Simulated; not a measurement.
HgS (zinc blende)

```xyz
2
Lattice="0.0000 2.9379 2.9379 2.9379 0.0000 2.9379 2.9379 2.9379 0.0000" Properties=species:S:1:pos:R:3 pbc="T T T"
Hg     0.0000     0.0000     0.0000
S      4.4069     4.4069     4.4069
```

Two-dimensional scan of atom 1 (Hg, nearest neighbour S at 2.544 Å; its periodic images, 4.2 Å or more away, move with it): u runs along (0.707, 0.707, 0.000), v along (0.000, 0.000, 1.000) (Cartesian). Cell and other atoms are fixed.

The numbers are results of PBEsol (plane waves to 420 eV, PAW, scalar-relativistic), not measurements. k mesh 8×8×8 (Γ-centred), Fermi-Dirac smearing 0.05 eV. The energy includes the smearing's −TS. Points where atoms come too close for the PAW data are left out (x in tables, blank in figures). With partly filled bands, energies and forces of such displacements shift with the k mesh and the smearing. At this level the bands of HgS touch or barely overlap. HgS was relaxed with its symmetry unable to fall. Spin-orbit coupling is left out, though Hg is heavy. The last digit holds for this mesh only.

Changes of ΔE (meV/cell) from the point u = 0.000 Å, v = 0.000 Å when one coordinate moves alone (two changes are said to add if the coupling is within 5 % of the smaller one, nearly so within 20 %):

| point | change |
|---|---|
| u = 0.000 Å, v = -0.640 Å | 539.1 |
| u = 0.000 Å, v = -0.320 Å | 142.0 |
| u = -0.640 Å, v = 0.000 Å | 1057.6 |
| u = -0.320 Å, v = 0.000 Å | 182.1 |
| u = 0.320 Å, v = 0.000 Å | 182.1 |
| u = 0.640 Å, v = 0.000 Å | 1057.6 |
| u = 0.000 Å, v = 0.320 Å | 142.0 |
| u = 0.000 Å, v = 0.640 Å | 539.1 |

What is the change at u = 0.320 Å, v = -0.640 Å, where both move, and how far is it from the sum?

The sum of the single changes is 182.1 + (539.1) = 721.2; the calculation gives 1999.2, so the coupling contributes 1278.0 (over 20 % of the smaller single change, not additive).

Do the two effects add at u = -0.640 Å, v = -0.320 Å? Give the computed change.

The sum of the single changes is 1057.6 + (142.0) = 1199.6; the calculation gives 3504.9, so the coupling contributes 2305.3 (over 20 % of the smaller single change, not additive).

Do the two effects add at u = 0.640 Å, v = 0.640 Å? Give the computed change.

The sum of the single changes is 1057.6 + (539.1) = 1596.7; the calculation gives 367.6, so the coupling contributes -1229.1 (over 20 % of the smaller single change, not additive).

(A displaced cell: forces are minus the slopes of the energy, force constants its curvatures, and phonons follow from these.)
